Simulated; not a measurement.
BaSi$_{2}$ in space group P-3m1 (No. 164; Ba on 1a, Si on 2d) under volume change, PBEsol in a plane-wave PAW code, shape and atoms relaxed at each volume.

| V (Å³/atom) | E − E(relaxed) (meV/atom) | P (GPa) |
|---|---|---|
| 22.252 | 40.5 | 6.49 |
| 22.986 | 16.9 | 3.92 |
| 23.719 | 4.0 | 1.79 |
| 24.453 | 0.0 | 0.00 |
| 25.187 | 3.6 | -1.55 |
| 25.920 | 13.8 | -2.87 |
| 26.654 | 29.6 | -3.97 |

Q: What does a third-order Birch–Murnaghan fit give for V₀, B₀ and B′?

A: V₀ = 24.45 Å³/atom, B₀ = 55.7 GPa, B′ = 4.5.

The first step of the workflow began from a Materials Project structure, measured or hypothetical; the Crystallography Open Database copy checked does not list it. COD files the formula under space group No. 62, 191, so this cell is another polymorph or a model. Whether it is the stable phase at ambient conditions was not checked. Symmetry was held in the PBEsol relaxation; of distortions, only those at the zone centre were tested. Spin–orbit coupling is left out wherever it is not named.

Potentials: the later of the program's two PAW sets.
